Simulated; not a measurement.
Problem. TiRu (CsCl type, space group No. 221) is relaxed with PBE (plane waves, PAW). What lattice parameters of the conventional cell result?

Solution. a = 3.081 Å.

Space group Pm-3m (CsCl type). The first step of the workflow began from a Materials Project structure, measured or hypothetical; the Crystallography Open Database files this formula in space group No. 221, but the cells were not matched. Whether it is the stable phase at ambient conditions was not checked. Symmetry was held in the PBE relaxation; whether a distortion lowers the energy is not shown. The run is not spin-polarised.

Potentials: the later of the program's two PAW sets.
